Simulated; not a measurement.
TiPbO₃ (tetragonal-perovskite type, space group P4mm)

```
TiPbO3
1.0
    3.83842     0.00000     0.00000
    0.00000     3.83842     0.00000
    0.00000     0.00000     4.78436
Ti Pb O
1 1 3
Direct
  0.50000   0.50000   0.48117
  0.00000   0.00000   0.04019
  0.50000   0.50000   0.84483
  0.50000   0.00000   0.36990
  0.00000   0.50000   0.36990
```

Level of theory: PBE (plane waves to 420 eV, PAW, scalar-relativistic). DFPT wavenumbers on a 8×8×6 k mesh, in cm⁻¹; i marks imaginary ones, q is in fractions of the reciprocal vectors of the cell shown, and the three acoustic modes at Γ are left out. The non-analytic (LO-TO) term is not included, so polar modes at Γ have their transverse values. The program warned that its band solver left a few bands short of their tolerance. Spin-orbit coupling is left out, though Pb is heavy. The PAW data are the program's earlier set. TiPbO3 is run without spin polarisation. TiPbO3 was relaxed with its symmetry unable to fall.

Question: Does any mode at Γ, X = (0.5, 0.0, 0.0), M = (0.5, 0.5, 0.0), Z = (0.0, 0.0, 0.5) come out imaginary?

Answer: No imaginary mode at these points (lowest 42 cm⁻¹ at Z = (0.0, 0.0, 0.5)); other wave vectors were not tested.

Question: Predict the phonon wavenumbers at Γ, X = (0.5, 0.0, 0.0), M = (0.5, 0.5, 0.0), Z = (0.0, 0.0, 0.5).

Answer: 
```tsv
q	wavenumbers (cm⁻¹)
Γ	94 (×2), 168, 240 (×2), 256 (×2), 263, 403, 497 (×2), 753
X = (0.5, 0.0, 0.0)	54, 64, 94, 130, 173, 220, 261, 289, 307, 344, 354, 445, 476, 610, 749
M = (0.5, 0.5, 0.0)	73 (×2), 77, 126 (×2), 143, 252, 288 (×2), 363, 386 (×2), 477, 685, 753
Z = (0.0, 0.0, 0.5)	42 (×2), 87, 134 (×2), 171, 179 (×2), 271, 280 (×2), 458, 495 (×2), 867
```
